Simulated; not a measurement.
According to PBEsol in a plane-wave PAW code, Re in the diamond structure (Fd-3m) relaxes to a = 5.594 Å. Re has 4 nearest neighbours from 2.42 Å (tetrahedral).

Electronic character: metallic (no gap). Gap from PBEsol with spin–orbit coupling: none (metallic).

The bulk modulus is 1910 kbar. The relaxed-ion elastic constants in GPa are C11 = 210, C12 = 182, C44 = -62.1. The highest mode at Γ lies at 211 cm⁻¹.

The start of the workflow was typed in or built on a structure type; neither database checked (COD, Materials Project) lists it. It is not the phase usual at ambient conditions (space group No. 194). Symmetry was held in the PBEsol relaxation. At this level the phase is mechanically unstable. The run is not spin-polarised. As this level gives no gap, shear constants depend on the k-mesh and smearing (Fermi–Dirac, 0.1 eV here). As this level gives no gap, phonon frequencies hold no LO–TO term and depend on the k-mesh and smearing (Fermi–Dirac, 0.1 eV here). Scalar-relativistic: spin–orbit coupling is off unless named, which matters more the heavier the elements.

Potentials: the earlier of the program's two PAW sets. The files were generated under PBE; for other functionals the program regenerates the frozen cores, and for LDA and PBEsol the local potential too.
